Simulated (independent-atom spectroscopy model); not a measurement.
Calculated: angle-resolved photoelectron peak ratio of a uniform film on a substrate, with effective attenuation lengths from TPP-2M inelastic mean free paths (nominal band gaps) corrected for elastic scattering by the single-scattering albedo, Dirac-Hartree-Slater cross sections, magic-angle geometry in the dipole approximation. Angles are from the surface normal. Film C (2.12 g/cm³) on MgO (3.58 g/cm³), photon energy 1253.6 eV, peaks C 1s (film) and O 1s (substrate).

Attenuation lengths: 2.41 nm for the film peak in the film, 1.88 nm for the substrate peak in the film and 1.59 nm in the substrate.

**Question.** The model is R = R∞·[1 − exp(−d/(L_f cos θ))]/exp(−d/(L_s cos θ)), with L_f and L_s the lengths of the film and substrate peaks in the film, and R∞ = 1.047 the ratio of the two bulk signals. How thick is the film?

```
emission angle (°)  film/substrate ratio
                 0                  24.6
                10                  25.9
                20                  30.7
                30                  41.7
                40                  69.3
                45                  99.4
                50                   159
                55                   294
```

**Answer.** d = 6.1 nm. At normal emission 1 − exp(−d/L_f) = 0.921 and exp(−d/L_s) = 0.0392, which gives R ≈ 24.6.
